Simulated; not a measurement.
A starting guess for SiS₂:

```
CELL_PARAMETERS angstrom
     -2.19243     2.19243     5.51091
      2.19243    -2.19243     5.51091
      2.19243     2.19243    -5.51091
ATOMIC_POSITIONS crystal
  Si 0.50000 0.50000 0.00000
  Si 0.25000 0.75000 0.50000
  S  0.29190 0.29190 0.00000
  S  0.04190 0.54190 0.50000
  S  0.45810 0.95810 0.50000
  S  0.70810 0.70810 0.00000
```

Task: What pressure and largest force component does PBEsol in a plane-wave PAW code find here?

Result: 4.3 GPa and 0.99 eV/Å.

Task: Cell and atoms are relaxed under the start's symmetry. What changes?

Result: The volume grows by 5.3 % and the energy changes by -85 meV/atom; space group I4_1/amd. Structure at the end of this relaxation, on an 8×8×8 k-mesh:
```
CELL_PARAMETERS angstrom
     -2.34212     2.34212     5.08568
      2.34212    -2.34212     5.08568
      2.34212     2.34212    -5.08568
ATOMIC_POSITIONS crystal
  Si 0.50000 0.50000 0.00000
  Si 0.25000 0.75000 0.50000
  S  0.28730 0.28730 0.00000
  S  0.03730 0.53730 0.50000
  S  0.46270 0.96270 0.50000
  S  0.71270 0.71270 0.00000
```

A made-up cell: these elements were put on the sites of a structure type; neither database checked (COD, Materials Project) lists it. COD files the formula under space group No. 72, 122. Whether it is the stable phase at ambient conditions was not checked. The PBEsol relaxation kept the symmetry of its start; whether a distortion lowers the energy is not shown.

Potentials: the later of the program's two PAW sets.
